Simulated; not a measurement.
## Relaxing an invented InGa2O structure

All numbers below come from DFT PBE, scalar-relativistic, plane waves, PAW. Cutoff 420 eV, Gaussian smearing, Γ-centred meshes. Cell and atoms relax first on a coarse mesh and then on a finer one. In between, the cell is made exact in the group found at 0.06 Å. In metals the finer mesh still leaves noise of several meV/atom or more. The steps can't lower the symmetry of their start. Collinear spin is switched on along the way, since trial moments persisted in a coarse test.

Recipe of this trial structure of InGa2O: species swapped into a database cell of CaCuO2 (P4/mmm, No. 123), with O on the Ca sites, In on the Cu sites and Ga on the O sites. Lengths were set from tabulated atomic sizes, so they are only a guess.

```yaml
crystal:
  lattice:
    - [4.25692, 0.00000, 0.00000]
    - [0.00000, 4.25692, 0.00000]
    - [0.00000, 0.00000, 3.50757]
  atoms:
    - { symbol: In, position: [0.00000, 0.00000, 0.00000] }
    - { symbol: Ga, position: [0.00000, 0.50000, 0.00000] }
    - { symbol: Ga, position: [0.50000, 0.00000, 0.00000] }
    - { symbol: O, position: [0.50000, 0.50000, 0.50000] }
```

Formation energies are uncorrected and refer to the elements' standard structures at the same level (O₂ as a molecule).

Task: Describe the relaxed structure.

Result: The symmetry stays P4/mmm (No. 123). The volume per atom grows by 24.4 %, from 15.9 to 19.8 Å³. The shortest distance goes from 2.13 Å (In–Ga) to 2.59 Å (In–Ga). The ratio c/a of the conventional cell changes by a factor of 0.69. The energy falls by about 1.2 eV/atom (the start's value is from the coarse mesh). Conventional cell: a = 5.188 Å, c = 2.937 Å. 

```xyz
4
Lattice="5.1883 0.0000 0.0000 0.0000 5.1883 0.0000 0.0000 0.0000 2.9372" Properties=species:S:1:pos:R:3 pbc="T T T"
In    0.0000    0.0000    0.0000
Ga    0.0000    2.5941    0.0000
Ga    2.5941    0.0000    0.0000
O     2.5941    2.5941    1.4686
```

Task: How does it come out in energy, and is it a metal?

Result:

* Energy over the elements: +0.33 eV/atom
* Gap on the 10×10×16 mesh of the 4-atom cell: 0 eV (a metal)
* Net moment per atom: 0.10 μB
* Moment by site: O 0.5 μB

It can't be a ground state, since the elements alone are lower.

The last run used collinear spin and Gaussian smearing of 0.10 eV. The magnetic state reached may not be the lowest. A structure relaxed within its symmetry needn't be a true minimum. Another cell of InGa2O relaxed alike but without spin, in P-4m2, lies 0.89 eV/atom lower, so this cell isn't the stable form at this level. Site moments count only spheres around the atoms; the net moment includes the space between them.

Wall-clock times with 4 atoms in the input, where recorded: PBE single point (3 runs), 2.6 to 10 s each; PBE cell relaxation (3 runs), 36 s to 11 min each. They ran on one thread of Intel Xeon at 2.7 GHz. Launch command: `dft run input.yaml --threads 1 --pin off --max-ram 2560MiB --backend cpu --events-out ev --progress --plain --runs-dir out`. The times give a sense of scale, and aren't a controlled comparison. The hosts were shared, and the program was a development build.
